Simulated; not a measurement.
A run. Input:

Input:
```yaml
crystal:
  lattice:
    - [3.7186398329, 0.0, 0.0]
    - [-1.8593199165, 3.2204365628, 0.0]
    - [0.0, 0.0, 38.0]
  periodic: [true, true, false]
  atoms:
    - { symbol: S, position: [0.3333333333, 0.6666666667, 0.4231652533] }
    - { symbol: Y, position: [0.6666666667, 0.3333333333, 0.4634262609] }
    - { symbol: N, position: [0.0, 0.0, 0.5] }
    - { symbol: Y, position: [0.3333333333, 0.6666666667, 0.5365737391] }
    - { symbol: S, position: [0.6666666667, 0.3333333333, 0.5768347467] }
kpoints:
  mp_grid: { grid: [18, 18, 1] }
hamiltonian:
  xc: r2scan
  dispersion: d4
  pseudopotentials: { kind: paw }
scf:
  occupations: { method: gaussian, width: 0.05 }
relax:
  f_tol: 0.002
  max_steps: 80
  cell: { stress_2d_tol: 0.01 }
output:
  eigenvalues: true
```

Output (shortened):

```
Pseudopotential: S, paw, valence charge 6
Pseudopotential: Y, paw, valence charge 11
Pseudopotential: N, paw, valence charge 5
Functional definition: r2SCAN
Crystal: 5 atoms, lattice volume = 455.074 Å³
Basis set: ecut = 500 eV, 11551 PW (Γ), exchange–correlation on 120×120×1152 points (64 copies of the dense FFT grid, shifted against one another)
Bands: 25, of which v1, the nominal top of the filled ones, is band 20 counted from 1 (19 counted from 0)
Symmetry: 12 space group operations
Space group: P-3m1 (ITA 164), of the structure as read, at distance tolerance 7.7e-5 Å
k-points: 37 of 324
SCF 1 converged in 8 iterations: F = -9924.037413 eV  dr2 = 7.69e-9
relax step   1: F+E_penalty+E_count = -9924.03741255 eV  Δ(F+E_penalty+E_count) = +0.000e0 eV  max|allowed force component| = 7.657e-3 eV/Å  Δτ_max = 0.0000 Å  P = -0.003 N/m  Ω = 455.074 Å³  fix = [c, alpha, beta]  reactions: c +0.000 N/m  (8 SCF iters, dr2 …
Crystal: 5 atoms, lattice volume = 454.865 Å³
Basis set: ecut = 500 eV, 11527 PW (Γ), exchange–correlation on 120×120×1152 points (64 copies of the dense FFT grid, shifted against one another)
SCF 2 converged in 6 iterations: F = -9924.037438 eV  dr2 = 9.60e-10
relax step   2: F+E_penalty+E_count = -9924.03743770 eV  Δ(F+E_penalty+E_count) = -2.515e-5 eV  max|allowed force component| = 4.368e-3 eV/Å  Δτ_max = 0.0028 Å  P = -0.035 N/m  Ω = 454.865 Å³  energy of the carried Pulay correction = +1.201e-5 eV  fix = [c, …
Crystal: 5 atoms, lattice volume = 454.689 Å³
SCF 3 converged in 7 iterations: F = -9924.037402 eV  dr2 = 9.37e-11
relax step   3: F+E_penalty+E_count = -9924.03740155 eV  Δ(F+E_penalty+E_count) = +3.615e-5 eV  max|allowed force component| = 2.414e-2 eV/Å  Δτ_max = 0.0024 Å  P = +0.012 N/m  Ω = 454.689 Å³  energy of the carried Pulay correction = +2.219e-5 eV  fix = [c, …
Crystal: 5 atoms, lattice volume = 454.752 Å³
SCF 4 converged in 9 iterations: F = -9924.037449 eV  dr2 = 1.06e-13
relax step   4: F+E_penalty+E_count = -9924.03744934 eV  Δ(F+E_penalty+E_count) = -1.164e-5 eV  max|allowed force component| = 1.079e-4 eV/Å  Δτ_max = 0.0005 Å  P = -0.001 N/m  Ω = 454.752 Å³  energy of the carried Pulay correction = +1.855e-5 eV  fix = [c, …
Crystal: 5 atoms, lattice volume = 454.752 Å³
SCF 5 converged in 6 iterations: F = -9924.037431 eV  dr2 = 1.02e-13
relax step   5: F+E_penalty+E_count = -9924.03743131 eV  Δ(F+E_penalty+E_count) = +1.803e-5 eV  max|allowed force component| = 1.088e-4 eV/Å  Δτ_max = 0.0000 Å  P = -0.001 N/m  Ω = 454.752 Å³  fix = [c, alpha, beta]  reactions: c  0.000 N/m  stress off target …
SCF converged after 6 iterations
Free energy (F): -9924.037431 eV
Harris-Foulkes:  -9924.037431 eV  (|F-HF|=4.73e-11)
Internal energy: -9924.033662 eV  (E = F + TS)
E sigma→0 (E₀):  -9924.035547 eV
Entropy (-TS):   -0.003769 eV (-0.754 meV/atom)
Fermi energy:    -7.544893 eV
--- Per-component energies (eV) ---
  E_band       = -811.273102
  E_kinetic    = 952.920622
  E_local      = -84287.907492  (includes V_loc(G=0)·N_el)
  E_nonlocal   = 200.285478
  E_hartree    = 41566.677361
  E_xc         = -581.313615
  E_vxc        = -720.906817  (∫ρ·V_xc dr)
  E_paw        = -7030.099556  (= ΣΔE_a)
  E_vpaw       = -127.555169  (= ΣTr[D̂ρ^β])
  E_aug_tail   = 0.000025  (compensation charges beyond the density's cutoff)
  E_vtau       = 38.535582  (kinetic-family band-sum trace: ∫τ·v_τ [+ j·A + Jᵃ·Aᵃ] dr)
  E_ewald      = 39256.345586
  E_disp       = -0.385067  (pairwise vdW)
  E_core_change = -0.557005  (= ΣΔE_core)
  E_smearing   = -0.003769  (= −TS)
  E_closure    =  0.000000  (closes the sum)
  Σ components = -9924.037431   (vs F -9924.037431, Δ=0.00e0)
--- Forces (eV/Å), atoms counted from 1 ---
  atom   1  S      0.00000000     0.00000000    -0.00010875
  atom   2  Y      0.00000000     0.00000000    -0.00000317
  atom   3  N      0.00000000     0.00000000     0.00000000
  atom   4  Y      0.00000000     0.00000000     0.00000317
  atom   5  S      0.00000000     0.00000000     0.00010875
  max |Σ_I F_I| component: 1.85e-17 eV/Å
--- 2D stress c σ (N/m, compression-positive) ---
       -0.001352       0.000000       0.000000
        0.000000      -0.001352       0.000000
        0.000000       0.000000       0.000000
  P = ½ c Tr σ = -0.0014 N/m
--- Band table (eV; the first three rows and the last of 37) ---
  k-point 0: bands = ["-49.6605", "-49.6131", "-29.3841", "-28.9771", "-28.8708", "-28.8708", "-28.8244", "-28.8244", "-20.3569", "-18.8075", "-18.5904", "-10.4664", "-9.2703", "-9.2703", "-9.0867", "-7.8250", "-7.8250", "-7.4690", "-7.0209", "-7.0209", …
  k-point 1: bands = ["-49.6592", "-49.6124", "-29.3784", "-28.9842", "-28.8769", "-28.8752", "-28.8384", "-28.8255", "-20.3357", "-18.7931", "-18.5943", "-10.4234", "-9.4284", "-9.2556", "-8.8893", "-8.0550", "-7.8296", "-7.3188", "-7.1768", "-7.0693", …
  k-point 2: bands = ["-49.6553", "-49.6105", "-29.3619", "-29.0089", "-28.8949", "-28.8872", "-28.8731", "-28.8292", "-20.2780", "-18.7521", "-18.6020", "-10.3001", "-9.5963", "-9.2154", "-8.6290", "-8.3975", "-7.8453", "-7.5879", "-7.1928", "-7.1874", …
  k-point 36: bands = ["-49.5988", "-49.5988", "-29.2537", "-29.2328", "-29.2328", "-29.0387", "-28.9691", "-28.9691", "-19.9593", "-18.2776", "-18.2776", "-9.7295", "-9.7295", "-9.4565", "-9.4298", "-8.7231", "-8.4450", "-8.4450", "-8.2932", "-8.2932", …
--- Relaxed structure (4 steps of the walk, 3 accepted, 1 SCFs on fresh bases) ---
  F+E_penalty+E_count = -9924.03743131 eV   max|allowed force component| = 1.088e-4 eV/Å   (the final SCF, on the basis selected at the relaxed cell)
  cell:  # Å, volume = 454.7518 Å³
    - [3.7173213082156895, 2.885730362888465e-11, 6.387537852056858e-130]
    - [-1.8586606541328359, 3.2192946869295613, 7.352032930917724e-130]
    - [6.527290871992958e-129, 1.2443669134602048e-128, 38.0]
  atoms:
    - { symbol: S, position: [0.33333333333333326, 0.6666666666666664, 0.4231044569589985] }
    - { symbol: Y, position: [0.6666666666666665, 0.3333333333333332, 0.463424968804941] }
    - { symbol: N, position: [0.0, 0.0, 0.5] }
    - { symbol: Y, position: [0.33333333333333326, 0.6666666666666664, 0.5365750311950589] }
    - { symbol: S, position: [0.6666666666666665, 0.3333333333333332, 0.5768955430410014] }
```

Cost: about 4 core-minutes (a rough figure) on shared cores.

The layer was typed in or built on a layer type; whether it exists free-standing was not checked. The r²SCAN+D4 relaxation kept the symmetry of its start; its stability against distortions is not shown here. The run is not spin-polarised. Scalar-relativistic: spin–orbit coupling is off unless named, which matters more the heavier the elements.

Potentials: the later of the program's two PAW sets.

The program is a plane-wave DFT code.
